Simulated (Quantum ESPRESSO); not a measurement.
**Band energies of MgTe**

```
CELL_PARAMETERS angstrom
      4.18175     0.00000     0.00000
     -2.09087     3.62150     0.00000
      0.00000     0.00000     6.80891
ATOMIC_POSITIONS crystal
  Mg 0.00000 0.00000 0.50000
  Mg 0.00000 0.00000 0.00000
  Te 0.33333 0.66667 0.25000
  Te 0.66667 0.33333 0.75000
```

PBE (stringent potentials; pw.x of Quantum ESPRESSO, ONCV potentials, without SOC); path ΓMKΓALHA,LM,KH; energies in eV from the valence-band maximum.

```csv
k (1/Å),point,band 30,band 31,band 32,band 33,band 34,band 35,band 36,band 37
0.00,Γ,-0.59,-0.59,-0.16,-0.16,0.00,2.00,3.00,5.14
0.43,,-3.15,-2.28,-1.43,-0.48,-0.29,3.09,3.51,3.65
0.87,M,-3.64,-2.97,-1.96,-1.93,-0.60,2.27,2.47,3.32
0.99,,-3.59,-2.92,-2.15,-1.95,-0.92,2.14,2.67,3.75
1.37,K,-2.89,-2.89,-2.86,-2.24,-2.24,0.84,5.82,6.17
1.48,,-3.23,-2.69,-2.61,-2.52,-1.91,0.98,5.41,5.72
2.04,,-2.22,-2.10,-0.86,-0.49,-0.25,3.61,4.13,4.25
2.37,Γ,-0.59,-0.59,-0.16,-0.16,0.00,2.00,3.00,5.14
2.60,,-1.24,-0.53,-0.53,-0.21,-0.21,2.66,3.04,5.09
2.83,A,-3.03,-0.37,-0.37,-0.37,-0.37,3.04,3.04,5.03
3.05,,-3.05,-1.08,-1.08,-0.56,-0.56,3.46,3.46,4.77
3.59,,-4.57,-1.57,-1.57,-1.35,-1.35,2.19,2.19,3.74
3.70,L,-4.67,-1.53,-1.53,-1.38,-1.38,2.14,2.14,3.62
4.00,,-4.38,-2.97,-2.97,-0.84,-0.84,2.81,2.81,4.44
4.20,H,-4.00,-3.70,-3.70,-0.73,-0.73,3.43,3.43,3.45
4.47,,-4.14,-2.83,-2.83,-0.98,-0.98,3.13,3.13,4.53
4.93,,-3.08,-1.32,-1.32,-0.70,-0.70,3.60,3.60,4.61
5.20,A,-3.03,-0.37,-0.37,-0.37,-0.37,3.04,3.04,5.03
5.20,L,-4.67,-1.53,-1.53,-1.38,-1.38,2.14,2.14,3.62
5.66,M,-3.64,-2.97,-1.96,-1.93,-0.60,2.27,2.47,3.32
5.66,K,-2.89,-2.89,-2.86,-2.24,-2.24,0.84,5.82,6.17
6.12,H,-4.00,-3.70,-3.70,-0.73,-0.73,3.43,3.43,3.45
```

The PBE gap is indirect, 0.84 eV, from Γ to K; the smallest direct gap is 2.00 eV.

Spin-orbit coupling is left out, which matters for elements this heavy: edges can move by tenths of an eV.

Geometry relaxed with PBEsol.

This is not the ordinary phase of the substance; no match was found in the copy of COD used, and its stability was not checked.
